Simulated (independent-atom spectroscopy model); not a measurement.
Simulated: angle-resolved photoelectron peak ratio of a uniform film on a substrate, with effective attenuation lengths from TPP-2M inelastic mean free paths (nominal band gaps) corrected for elastic scattering by the single-scattering albedo, Dirac-Hartree-Slater cross sections, magic-angle geometry in the dipole approximation. Angles are from the surface normal. Film TiN (5.06 g/cm³) on Si (2.33 g/cm³), photon energy 9251.7 eV, peaks Ti 1s (film) and Si 1s (substrate).

Attenuation lengths: 5.77 nm for the film peak in the film, 9.33 nm for the substrate peak in the film and 12.1 nm in the substrate.

**Question.** The model is R = R∞·[1 − exp(−d/(L_f cos θ))]/exp(−d/(L_s cos θ)), with L_f and L_s the lengths of the film and substrate peaks in the film, and R∞ = 2.536 the ratio of the two bulk signals. How thick is the film?

| emission angle (°) | film/substrate ratio |
| --- | --- |
| 0 | 13.2 |
| 10 | 13.6 |
| 20 | 14.9 |
| 30 | 17.6 |
| 40 | 23.1 |
| 45 | 28.1 |
| 50 | 36.0 |
| 55 | 49.9 |

**Answer.** d = 16 nm. At normal emission 1 − exp(−d/L_f) = 0.938 and exp(−d/L_s) = 0.180, which gives R ≈ 13.2.
